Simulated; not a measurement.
Cu3Sb:
```cif
data_Cu3Sb
_chemical_formula_sum 'Sb1 Cu3'
_space_group_name_H-M_alt 'P 1'
_space_group_IT_number 1
_cell_length_a 4.44688
_cell_length_b 4.44688
_cell_length_c 4.85647
_cell_angle_alpha 90.000
_cell_angle_beta 90.000
_cell_angle_gamma 120.000
loop_
_space_group_symop_operation_xyz
  'x, y, z'
loop_
_atom_site_label
_atom_site_type_symbol
_atom_site_fract_x
_atom_site_fract_y
_atom_site_fract_z
_atom_site_occupancy
Sb1 Sb 0.00000 0.00000 0.00000 1
Cu1 Cu 0.00000 0.00000 0.50000 1
Cu2 Cu 0.33333 0.66667 0.00000 1
Cu3 Cu 0.66667 0.33333 0.00000 1
```

This is the PBEsol-relaxed structure.

All from PBEsol in a plane-wave PAW code, unless another level is named. Predict the electronic character.

metallic (no gap).

Give the density of states at the Fermi level.

0.16 states/eV per atom (mean over ±0.08 eV).

Predict the formation energy from the elements (no fitted shifts).

0.52 eV/atom.

Space group P6/mmm. The start of the workflow was typed in or built on a structure type; neither database checked (COD, Materials Project) lists it. Its standing as an ambient phase is unchecked. Symmetry was held in the PBEsol relaxation. At this level the phase is dynamically unstable (imaginary phonons). No spin polarisation was allowed. Its formation energy is positive at this level, so the cell may be metastable or incomplete. The references are the lowest solids computed at this level, not always the standard phases. Spin–orbit coupling is left out wherever it is not named.

Potentials: the earlier of the program's two PAW sets. The files were generated under PBE; for other functionals the program regenerates the frozen cores, and for LDA and PBEsol the local potential too.
